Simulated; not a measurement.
## Calculated with an electronic-structure code: MnCo, settings compared

Input:

```yaml
crystal:
  lattice:
    - [2.75283463, 0.0, 0.0]
    - [0.0, 2.75283463, 0.0]
    - [0.0, 0.0, 2.75283463]
  atoms:
    - { symbol: Co, position: [0.0, 0.0, 0.0] }
    - { symbol: Mn, position: [0.5, 0.5, 0.5] }
  symmetry: { tolerance: 0.0003 }
kpoints:
  mp_grid: { grid: [6, 6, 6], shift: [0, 0, 0] }
magnetization:
  spin_polarized: false
scf:
  occupations: { method: methfessel_paxton, width: 0.1886 }
hamiltonian:
  pseudopotentials: { kind: paw }
  xc: r2scan
basis:
  ecutwfc: 500
output:
  forces: true
  stress: true
  eigenvalues: true
```

Launch command:

```bash
dft run input.yaml --threads 1 --pin off --max-ram 2560MiB --backend cpu --events-out ev --progress --plain --runs-dir out
```

Origin of the cell: a known structure type with other elements, at an estimated volume, so it need not be a known compound.

Output of this run (shortened):

```
Pseudopotentials: kind: paw
Pseudopotential: Co, paw, valence charge 17, recommended cutoff 500 eV (meta_gga), Co.paw
Pseudopotential: Mn, paw, valence charge 15, recommended cutoff 500 eV (meta_gga), Mn.paw
Functional definition: r2SCAN
  exchange = r2scan_x(k0 = k0, k1 = k1, a1 = a1)
  correlation = r2scan_c
Crystal: 2 atoms, lattice volume = 20.861 Å³
Basis set: ecut = 500 eV, 515 PW (Γ), exchange–correlation on 96×96×96 points (64 copies of the dense FFT grid, shifted against one another)
Bands: 20, of which v1, the nominal top of the filled ones, is band 16 counted from 1 (15 counted from 0)
Symmetry: 48 space group operations
Space group: Pm-3m (ITA 221), of the structure as read, at distance tolerance 8.3e-4 Å
[… 7 lines left out …]
Initial density: superposition of atomic densities (neutral atoms: chi_scale 0, normalization atom), corrected by the library's trained network
Functional: x = r2scan, c = r2scan; τ floored in thin density (d = 2e-4 eV/Å³)
SCF iter   1: F=—  HF=-9033.893809 eV  Δρ=6.47e-2  dr2=7.45e-1  dr2_τ=6.50e-2
SCF iter   2: F=—  HF=-9034.430469 eV  S|Δr|=    0.00e0  Δρ=2.75e-1  dr2=1.35e1  dr2_τ=1.38e-1  recentre
SCF iter   3: F=—  HF=-9033.960477 eV  S|Δr|=    0.00e0  Δρ=2.37e-2  dr2=8.28e-2  dr2_τ=1.79e-3
SCF iter   4: F=—  HF=-9033.962141 eV  S|Δr|=    0.00e0  Δρ=1.04e-2  dr2=5.96e-3  dr2_τ=4.68e-4
SCF iter   5: F=—  HF=-9033.965493 eV  S|Δr|=    0.00e0  Δρ=1.45e-2  dr2=3.26e-2  dr2_τ=6.46e-4
SCF iter   6: F=—  HF=-9033.963696 eV  S|Δr|=    0.00e0  Δρ=2.52e-3  dr2=5.24e-4  dr2_τ=1.71e-5
SCF iter   7: F=—  HF=-9033.963973 eV  S|Δr|=    0.00e0  Δρ=1.77e-3  dr2=4.21e-4  dr2_τ=9.76e-6
SCF iter   8: F=—  HF=-9033.963991 eV  S|Δr|=    0.00e0  Δρ=8.88e-4  dr2=1.40e-4  dr2_τ=1.57e-6
SCF iter   9: F=—  HF=-9033.963991 eV  S|Δr|=    0.00e0  Δρ=2.23e-4  dr2=9.62e-6  dr2_τ=1.38e-7
SCF iter  10: F=—  HF=-9033.964005 eV  S|Δr|=    0.00e0  Δρ=1.54e-5  dr2=3.55e-8  dr2_τ=1.93e-9
SCF iter  11: F=-9033.964005 eV  HF=-9033.964005 eV  S|Δr|=    0.00e0  Δρ=1.10e-5  dr2=2.44e-8  dr2_τ=2.70e-10
SCF 1 converged in 11 iterations: F = -9033.964005 eV  dr2 = 2.44e-8
SCF converged after 11 iterations
Stability not checked: this state was not tested for a lower state beside it, because cold or Methfessel-Paxton smearing, or corrected tetrahedra, fill the levels in a way that the test cannot read (fill_not_monotonic; […]
Free energy (F): -9033.964005 eV
Harris-Foulkes:  -9033.964005 eV  (|F-HF|=2.11e-8)
Internal energy: -9033.963302 eV  (E = F + TS)
E sigma→0 (E₀):  -9033.963829 eV
Entropy (-TS):   -0.000704 eV (-0.352 meV/atom)
Fermi energy:    20.328376 eV
--- Per-component energies (eV) ---
  E_band       = -416.395942
  E_kinetic    = 766.161106
  E_local      = -4329.252486  (includes V_loc(G=0)·N_el)
  E_nonlocal   = 694.523731
  E_hartree    = 1819.580933
  E_xc         = -270.062625
  E_vxc        = -395.723432  (∫ρ·V_xc dr)
  E_paw        = -2830.406924  (= ΣΔE_a)
  E_vpaw       = -817.386114  (= ΣTr[D̂ρ^β])
  E_aug_tail   = 0.000032  (compensation charges beyond the density's cutoff)
  E_vtau       = 26.117889  (kinetic-family band-sum trace: ∫τ·v_τ [+ j·A + Jᵃ·Aᵃ] dr)
  E_ewald      = -4883.928819
  E_core_change = -0.578249  (= ΣΔE_core)
  E_smearing   = -0.000704  (= −TS)
  Σ components = -9033.964005   (vs F -9033.964005, Δ=0.00e0)
--- Forces (eV/Å), atoms counted from 1 ---
  atom   1  Co     0.000000    -0.000000    -0.000000
  atom   2  Mn     0.000000     0.000000     0.000000
  max |Σ_I F_I| component: 0.0 eV/Å
--- Stress (GPa, compression-positive) ---
       -1.353189       0.000000       0.000000
        0.000000      -1.353189       0.000000
        0.000000       0.000000      -1.353189
  P = ⅓ Tr σ = -1.3532 GPa (-13.532 kbar)
```

The same input was run again with these changes:

1. `scf.n_extra_bands` default → 2; `kpoints.mp_grid.grid` [6, 6, 6] → [4, 4, 4]; `basis.xc_grid` default → 4
2. `scf.mixing.preconditioner` default → kerker_dos; `scf.eigensolver.kind` default → davidson
3. `basis.ecutwfc` 500 → "40.4 Ry"; `scf.mixing.preconditioner` default → resta; `scf.eigensolver.kind` default → davidson; `basis.precision` default → f64
4. `hamiltonian.pseudopotentials` misspelt as pseudopotentialss; `scf.max_iter` default → 50

```tsv
run	end	SCF iterations	P (GPa)	max force component (eV/Å)	moment (μB)	ΔE(σ→0) (meV/atom)
base	converged	11	-1.35	0.000	–	0
1	converged	11	-0.87	0.000	–	31.83
2	converged	15	-1.35	0.000	–	0.00
3	converged	11	-1.35	0.000	–	-0.47
4	input refused	0	–	–	–	–
```

Energies are compared only where functional, datasets, charge and starting cell are the same.

Not properties of the system: run 1 (too coarse or loose: `scf.n_extra_bands` = 2, `kpoints.mp_grid.grid` = [4, 4, 4]).

Caveats of the base run: no spin polarisation, so a magnetic state may lie lower; the k mesh is coarse if the cell is a metal; wide smearing.

The base run ran for 5.6 s on 1 thread of AMD EPYC 7R43 64-Core Processor (Zen 3), on a shared host, peak memory 0.4 GiB, from the program's own first density.
